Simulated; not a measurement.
A slice through AlAs (wurtzite). The slice is one period of a (1 -1 0 0) plane (indices of the conventional cell) through atoms, with edges u (4.00 Å) and v (6.58 Å, at 90° to u); positions are given as fractions (u, v).

These are PBEsol (plane waves to 420 eV, PAW, scalar-relativistic) values and carry that method's errors. k mesh 10×10×5. Near the nuclei the fields are pseudised (PAW); where an atom keeps semicore shells as valence, they peak there. AlAs was placed on the wurtzite prototype; in this space group it isn't among the measured cells at hand, so whether it has been observed is unchecked; the measured ambient cells at hand have space group No. 216. AlAs was relaxed with its symmetry unable to fall. The PAW data are the program's earlier set.

```
|0012222211112222210|
|1112221111111122211|
|2222211100001112222|
|3322211000000112223|
|3332211000000112233|
|3332211000000112233|
|4333221000000122333|
|4443321100001123344|
|5544322110011223445|
|8764332111111233467|
|9875432211112234578|
|9975433221122334579|
|9875433221122334578|
|7764433222222334467|
|5544332221122233445|
|4433322221122223334|
|3333222211112222333|
|2222211111111112222|
|1111111111111111111|
|1111111111111111111|
|0000000111111000000|
|0000001111111100000|
|0000001111111100000|
|0000111112211111000|
|0111111222222111111|
|1111122222222221111|
|1122222222222222221|
|1222222223322222222|
|1122222223322222221|
|1112222222222222211|
|0012222222222222210|
|0012222222222222210|
```
Scale: ten equal steps from -1.50 (start of '0') to 1.66 (end of '9'), in the order '0123456789'. Values: log₁₀ of the valence density in e/Å³. The map has 19 points along u (one character each, u = 0 at the left) and 32 along v (v = 0 in the bottom row). The scale is logarithmic, as a density can span decades between atoms and voids.

### Question
Locate and name the atoms in the plane.

### Answer
Al at (0.00, 0.00); As at (0.00, 0.63).
